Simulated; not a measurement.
Input for the program (plane-wave DFT, PAW):

```yaml
crystal:
  lattice:
    - [0.0, 3.238260113, 3.238260113]
    - [3.238260113, 0.0, 3.238260113]
    - [3.238260113, 3.238260113, 0.0]
  atoms:
    - { symbol: Li, position: [0.25, 0.25, 0.25] }
    - { symbol: Li, position: [0.75, 0.75, 0.75] }
    - { symbol: Li, position: [0.5, 0.5, 0.5] }
    - { symbol: Ag, position: [0.0, 0.0, 0.0] }
basis:
  ecutwfc: 500
kpoints:
  mp_grid: { grid: [12, 12, 12] }
hamiltonian:
  xc: r2scan
scf:
  occupations: { method: gaussian, width: 0.1 }
output:
  forces: true
  stress: true
  eigenvalues: true
```

It can be run as
```bash
dft run input.yaml --threads 1 --pin off --backend cpu --events-out ev --progress --plain --runs-dir out  # memory cap (--max-ram) not shown
```

The calculation used an electronic-structure code, DFT r2SCAN, scalar-relativistic, plane waves, PAW.

Abridged output:

```
Pseudopotentials: kind: paw
Pseudopotential: Li, paw, valence charge 3, recommended cutoff 500 eV (meta_gga)
Pseudopotential: Ag, paw, valence charge 19, recommended cutoff 500 eV (meta_gga)
Functional definition: r2SCAN
Crystal: 4 atoms, lattice volume = 67.915 Å³
Basis set: ecut = 500 eV, 1759 PW (Γ), exchange–correlation on 144×144×144 points (64 copies of the dense FFT grid, shifted against one another)
Bands: 18, of which v1, the nominal top of the filled ones, is band 14 counted from 1 (13 counted from 0)
Symmetry: 48 space group operations
Space group: Fm-3m (ITA 225), of the structure as read, at distance tolerance 4.1e-5 Å
k-points: 72 of 1728
Initial density: superposition of atomic densities (neutral atoms: chi_scale 0, normalization atom), corrected by the library's trained network
Initial wavefunctions: pseudopotential atomic-orbital guess
Functional: x = r2scan, c = r2scan; τ floored in thin density (d = 2e-4 eV/Å³)
SCF iter   1: F=—  HF=-8219.789888 eV  |F-HF|=—  |Δ(HF+E_count)|=         —  Δρ=4.99e-3  dr2=2.20e-2  dr2_τ=2.97e-3  ethr=1.77e-3  ⟨swp⟩=3.4  Hψ=5204  notcnv=0
SCF iter   2: F=—  HF=-8219.798473 eV  |F-HF|=—  |Δ(HF+E_count)|=   8.58e-3  Δρ=2.57e-3  dr2=4.70e-3  dr2_τ=3.01e-4  ethr=7.84e-5  ⟨swp⟩=2.0  Hψ=2862  notcnv=0  defer=18
SCF iter   3: F=—  HF=-8219.797851 eV  |F-HF|=—  |Δ(HF+E_count)|=   6.21e-4  Δρ=9.20e-4  dr2=1.17e-3  dr2_τ=2.66e-5  ethr=1.68e-5  ⟨swp⟩=2.0  Hψ=1712  notcnv=0  defer=18
SCF iter   4: F=—  HF=-8219.797727 eV  |F-HF|=—  |Δ(HF+E_count)|=   1.24e-4  Δρ=3.40e-4  dr2=1.06e-4  dr2_τ=3.08e-6  ethr=4.20e-6  ⟨swp⟩=2.0  Hψ=1692  notcnv=0  defer=18
SCF iter   5: F=—  HF=-8219.797741 eV  |F-HF|=—  |Δ(HF+E_count)|=   1.34e-5  Δρ=9.08e-5  dr2=8.55e-6  dr2_τ=3.53e-7  ethr=3.79e-7  ⟨swp⟩=2.7  Hψ=2288  notcnv=0  defer=18
SCF iter   6: F=—  HF=-8219.797736 eV  |F-HF|=—  |Δ(HF+E_count)|=   4.56e-6  Δρ=2.74e-5  dr2=6.54e-7  dr2_τ=9.99e-9  ethr=3.05e-8  ⟨swp⟩=2.0  Hψ=1922  notcnv=0  defer=18
SCF iter   7: F=—  HF=-8219.797736 eV  |F-HF|=—  |Δ(HF+E_count)|=   9.60e-9  Δρ=8.83e-6  dr2=1.09e-7  dr2_τ=1.53e-9  ethr=3.57e-10  ⟨swp⟩=6.4  Hψ=5481  notcnv=0
SCF iter   8: F=-8219.797736 eV  HF=-8219.797736 eV  |F-HF|=1.09e-10  |Δ(HF+E_count)|=   2.62e-9  Δρ=1.79e-6  dr2=3.81e-9  dr2_τ=1.39e-10  ethr=3.57e-10  ⟨swp⟩=4.2  Hψ=4072  notcnv=0
SCF 1 converged in 8 iterations: F = -8219.797736 eV  dr2 = 3.81e-9
SCF converged after 8 iterations
Free energy (F): -8219.797736 eV
Harris-Foulkes:  -8219.797736 eV  (|F-HF|=1.09e-10)
Internal energy: -8219.789649 eV  (E = F + TS)
E sigma→0 (E₀):  -8219.793693 eV
Entropy (-TS):   -0.008088 eV (-2.022 meV/atom)
Fermi energy:    5.577349 eV
--- Per-component energies (eV) ---
  E_band       = -722.629455
  E_kinetic    = 592.846332
  E_local      = -3910.770747  (includes V_loc(G=0)·N_el)
  E_nonlocal   = -20.047999
  E_hartree    = 1686.924042
  E_xc         = -208.421731
  E_vxc        = -307.440129  (∫ρ·V_xc dr)
  E_paw        = -3986.947119  (= ΣΔE_a)
  E_vpaw       = -473.816687  (= ΣTr[D̂ρ^β])
  E_aug_tail   = -0.000250  (compensation charges beyond the density's cutoff)
  E_vtau       = 22.755053  (kinetic-family band-sum trace: ∫τ·v_τ [+ j·A + Jᵃ·Aᵃ] dr)
  E_ewald      = -2372.862868
  E_core_change = -0.509311  (= ΣΔE_core)
  E_smearing   = -0.008088  (= −TS)
--- Forces (eV/Å), atoms counted from 1 ---
  atom   1  Li     0.00000000     0.00000000     0.00000000
  atom   2  Li     0.00000000     0.00000000     0.00000000
  atom   3  Li     0.00000000     0.00000000     0.00000000
  atom   4  Ag     0.00000000     0.00000000     0.00000000
--- Stress (GPa, compression-positive) ---
       -0.402287       0.000000       0.000000
        0.000000      -0.402287       0.000000
        0.000000       0.000000      -0.402287
  P = ⅓ Tr σ = -0.4023 GPa (-4.023 kbar)
--- Band table (eV; the first three rows and the last of 72) ---
  k-point 0: bands = ["-89.2754", "-51.8647", "-51.8647", "-51.8647", "-42.5349", "-42.1251", "-42.1156", "0.1705", "0.5997", "0.5997", "0.5997", "0.8254", "0.8254", "9.6839", "9.6839", "9.6839", "10.7841", "10.7841"]
  k-point 1: bands = ["-89.2754", "-51.8648", "-51.8647", "-51.8647", "-42.5348", "-42.1249", "-42.1158", "0.2352", "0.6037", "0.6085", "0.6085", "0.8216", "0.8216", "8.7329", "9.4588", "9.4588", "11.1433", "11.1433"]
  k-point 2: bands = ["-89.2754", "-51.8648", "-51.8647", "-51.8647", "-42.5346", "-42.1245", "-42.1163", "0.4052", "0.6287", "0.6287", "0.6396", "0.8156", "0.8156", "7.3939", "9.1200", "9.1200", "11.4458", "11.4458"]
  k-point 71: bands = ["-89.2754", "-51.8650", "-51.8650", "-51.8649", "-42.5335", "-42.1208", "-42.1208", "0.6076", "0.7119", "0.7119", "0.7997", "0.8775", "3.1665", "4.8690", "4.8690", "5.2762", "11.5707", "12.8627"]
```

The run converged.

Timing: the r2SCAN single point behind this (4 atoms in its input) took 25 s of wall time on one thread (processor not recorded). The program was a development build.
